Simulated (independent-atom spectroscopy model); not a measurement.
**NdAl₇Au₃: ion backscattering**

Material: NdAl₇Au₃, density 7.683 g/cm³ (from a DFT-relaxed cell). Calculated for a thin film: kinematic factor at the mean atomic weight, Rutherford cross section in the laboratory frame with L'Ecuyer screening, area = atoms × cross section. Energy loss, isotope splitting and nuclear resonances are left out, resolution is ideal, and atoms about as light as the ion give no peak.

Conditions: 0.3 MeV ¹H ions, scattering angle 170°.

```
energy (keV)  assignment  relative intensity  kinematic factor  cross section (b/sr)
       258.7          Al                 6.6            0.8622                  2.45
       291.8          Nd                19.6            0.9727                  50.6
       294.0          Au               100.0            0.9799                  86.2
```
